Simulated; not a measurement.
Question: Each is relaxed and computed with DFT-r²SCAN with PAW potentials. Which is the only metal?
A) YSi2Ru2, I4/mmm (Y on 2a, Si on 4e, Ru on 4d)
B) Si3N4, P6_3/m (Si on 6h, N on 6h, N on 2c)
C) SiO2, Cmce (Si on 4a, O on 8f)
D) Ba2HfO4, I4/mmm (Ba on 4e, Hf on 2a, O on 4c, O on 4e)

Answer: A, YSi2Ru2, I4/mmm (Y on 2a, Si on 4e, Ru on 4d). YSi2Ru2: metal; SiO2: gap 7.32 eV (indirect); Si3N4: gap 4.99 eV (indirect); Ba2HfO4: gap 3.84 eV (indirect). Not the usual ambient phase: SiO2, Cmce (Si on 4a, O on 8f). Standing as an ambient phase not checked: YSi2Ru2, I4/mmm (Y on 2a, Si on 4e, Ru on 4d); Ba2HfO4, I4/mmm (Ba on 4e, Hf on 2a, O on 4c, O on 4e). Unstable at this level: SiO2, Cmce (Si on 4a, O on 8f). All cells were relaxed under the symmetry of their starts (and spin orders); stability against distortions was not tested throughout. Rows with no word on spin ran without spin polarisation. Spin–orbit coupling is left out wherever it is not named.

Potentials: the later of the program's two PAW sets.
